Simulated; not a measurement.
The cell whose phonons are given is a generated cell of Zr: the first start was made by placing the elements on the sites of a structure type, and the end was not matched to a known phase here, so it may be hypothetical. Known forms of Zr include space group No. 194.

Phonons of a relaxed structure of Zr by density-functional perturbation theory (low response-accuracy setting, no LO–TO term) at Γ and zone-boundary points with q components 0 or ½ of the primitive reciprocal vectors. All values below come from r2SCAN (plane waves to 500 eV, PAW, scalar-relativistic). Γ-centred k-mesh 14×14×14, Fermi–Dirac smearing 0.05 eV. The values are rounded to 5 cm⁻¹; in metals and narrow-gap cells they move by 10 % and more with mesh and smearing.

```
Zr
1.0
   -2.75198     2.75198     1.54326
    2.75198    -2.75198     1.54326
    2.75198     2.75198    -1.54326
Zr
2
Direct
  0.75000   0.25000   0.50000
  0.00000   0.00000   0.00000
```

Space group I4₁/amd (No. 141), AFLOW prototype A_tI4_141_a (A5, as in Sn).

```csv
q,wavenumbers (cm⁻¹; i marks imaginary)
Γ,"135i, 0 (×3), 200 (×2)"
"N (½, 0, 0)","75i, 105, 110, 180, 190, 200"
"X (½, ½, 0)","90i (×2), 110 (×2), 140 (×2)"
"M (½, ½, ½)","95i (×2), 65i (×2), 185 (×2)"
```

It is dynamically unstable: imaginary modes at Γ (135i cm⁻¹), N (½, 0, 0) (75i cm⁻¹), X (½, ½, 0) (90i cm⁻¹), M (½, ½, ½) (95i cm⁻¹).

Following the mode at Γ: The pattern moves Zr by 1.00 (largest amplitude of each element, relative to the largest of all) and lowers the symmetry to Imma (No. 74) in a cell of 2 atoms. On relaxation it does not go back: it reaches P6/mmm (No. 191), AFLOW prototype A_hP1_191_a (A_f, as in Sn), 0.11 eV/atom below the parent; volume +1.6 %.

Zr is taken in the hexagonal space group P6/mmm (No. 191), Pearson symbol hP1. Conventional cell: a = 3.007 Å, b = 3.007 Å, c = 3.033 Å, α = 90.00°, β = 90.00°, γ = 120.00°. Zr on 1a is coordinated by 8 Zr at 3.007–3.033 Å. (Neighbours: up to the widest gap in distance over summed covalent radii, below 1.35, at either atom.)

No spin polarisation in the result.
